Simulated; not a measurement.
# SrRhN in Pnma

```cif
data_N12Rh12Sr12
_chemical_formula_sum 'Sr12 Rh12 N12'
_space_group_name_H-M_alt 'Pnma'
_space_group_IT_number 62
_space_group_name_Hall '-P 2ac 2n'
_cell_length_a 9.23513
_cell_length_b 13.87852
_cell_length_c 5.37473
_cell_angle_alpha 90.000
_cell_angle_beta 90.000
_cell_angle_gamma 90.000
loop_
_atom_site_label
_atom_site_type_symbol
_atom_site_symmetry_multiplicity
_atom_site_Wyckoff_symbol
_atom_site_fract_x
_atom_site_fract_y
_atom_site_fract_z
_atom_site_occupancy
Sr1 Sr 4 c 0.01570 0.25000 0.00258 1
Sr2 Sr 8 d 0.16262 0.58949 0.48264 1
Rh1 Rh 8 d 0.17363 0.15726 0.48208 1
Rh2 Rh 4 a 0.00000 0.00000 0.00000 1
N1 N 4 c 0.24407 0.75000 0.22119 1
N2 N 8 d 0.08716 0.07598 0.24411 1
```

Task: Decompose the zone-centre vibrations into irreducible representations and say which are IR or Raman active.

Result: Point group mmm, 36 atoms in the primitive cell, 108 modes. Γ = 13Ag + 11B1g + 13B2g + 11B3g + 14Au + 16B1u + 14B2u + 16B3u. Acoustic: B1u + B2u + B3u. IR active: 15B1u + 13B2u + 15B3u. Raman active: 13Ag + 11B1g + 13B2g + 11B3g. Silent: 14Au. (Labels as in phonopy's character tables, standard setting.)

Relaxed structure: PBE, not spin-polarised, no dispersion term. This is a model phase: the elements were set into a structure type, and it need not exist. Worked out with spglib and pymatgen to 0.01 Å.
